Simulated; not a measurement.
Computed with an electronic-structure code, DFT PBE, scalar-relativistic, plane waves, PAW. Cutoff 420 eV, Γ-centred meshes of about 0.25 Å⁻¹ or finer for metals and 0.3 Å⁻¹ for insulators (2π included), Gaussian smearing. No spin polarisation.

A search for BeTe3 relaxed 19 candidates briefly (structure types from databases with the species swapped, cells proposed by chemical analogy and random cells on Wyckoff sites, of up to 8 atoms) and refined the best few, then tested the leader with random kicks.

The zero of energy is the elements' standard structures at the same level; no fitted shifts are applied.

Question: Which structure came out lowest?

Answer: Space group P1 (No. 1), triclinic, a = 5.697 Å, b = 5.746 Å, c = 8.206 Å, α = 80.3°, β = 87.8°, γ = 90.0°. Around Be on its first site lie 4 Te at 2.45–2.46 Å; Be on its second site has 4 Te at 2.45–2.46 Å; Te on its first site is surrounded by 2 Be at 2.45 Å and 1 Te at 2.82 Å; Te on its second site has 2 Be at 2.45–2.46 Å and 1 Te at 2.79 Å; Te on its third site is surrounded by 2 Be at 2.46 Å and 1 Te at 2.80 Å; 3 more sites not described. It came from a cell proposed by chemical analogy (P-42_1m), after a further fall when its atoms were moved at random. Its energy over the elements is −0.104 eV/atom, and it has a gap of 0.21 eV on the mesh. Its phonons weren't computed. With its atoms moved at random it came back.

```
Be Te
1.0
     5.69717    0.00000    0.00000
     0.00051    5.74574    0.00000
     0.32194    1.38305    8.08243
Be Te
2 6
Direct
  0.99324 0.99995 0.00052
  0.49053 0.49720 0.99950
  0.23087 0.77012 0.83024
  0.78215 0.31792 0.83052
  0.70848 0.73111 0.16947
  0.26149 0.17928 0.17243
  0.99273 0.42672 0.37800
  0.54051 0.07770 0.61931
```

It is the lowest that this search found, not a proven ground state; larger cells weren't tried, and a mixture of other phases may lie lower. Weakly bound directions are ill-defined at this level, which has no dispersion term. These runs have no spin–orbit coupling, which can matter for Te. Kohn–Sham gaps at this level usually fall short of measured ones. The missing spin–orbit coupling can work the other way here. The reference form of Te is held partly by dispersion forces, which this level lacks. Small gaps are read on the mesh alone, and bands can cross between its points. The runs of the search kept here took about 160 CPU minutes on Intel(R) Xeon(R) 6975P-C (Granite Rapids), a shared host. Some types were kept out of the candidates beforehand, so the set may lack a known form.
